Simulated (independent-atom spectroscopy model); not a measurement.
**X-ray fluorescence of Ta₃Cr₅N₄**

Material: Ta₃Cr₅N₄, density 10.963 g/cm³ (from a DFT-relaxed cell). Calculated with the Sherman equation for a thick sample under monochromatic light: primary fluorescence only, ideal detector. Only a fixed set of main lines is modelled (Kα, Kβ; from Sc Lℓ, Lη, Lα, Lβ1-4,6,15, Lγ1-3; from Gd Mα and Mβ, which are rough), and Siegbahn partners within 80 eV are merged at their weighted mean. Lines under 1 keV or 0.3 % are left out.

Input settings:

```yaml
task: "xrf"
elements: ["Ta", "Cr", "N"]
counts: [3, 5, 4]
density: 10.963   # g/cm^3
photon_energy: 20.216   # keV
incidence_angle: 90   # deg
take_off_angle: 30   # deg
```

Conditions: 20.216 keV photons, incidence 90°, take-off 30° from the surface.

```
energy (keV)  assignment  relative intensity  depth (μm)
       1.709    Ta Mα1,2                 2.5        0.32
       1.766       Ta Mβ                0.62        0.24
       5.412    Cr Kα1,2                24.7         1.4
       5.947    Cr Kβ1,3                 4.0         1.7
       7.173       Ta Lℓ                 3.3         1.7
       8.140    Ta Lα1,2               100.0         2.3
       8.428       Ta Lη                 1.9         2.6
       9.213      Ta Lβ4                15.1         3.1
       9.316      Ta Lβ6                 1.5         3.2
       9.343      Ta Lβ1                86.6         3.2
       9.488      Ta Lβ3                20.5         3.3
       9.651   Ta Lβ2,15                25.6         3.4
      10.895      Ta Lγ1                12.9         2.6
      11.251    Ta Lγ2,3                 6.2         2.2
```

The depth is the 1/e sampling depth of each line in this geometry.

No peak is listed for N: its lines are not excited, lie outside the range or fall under the cut.
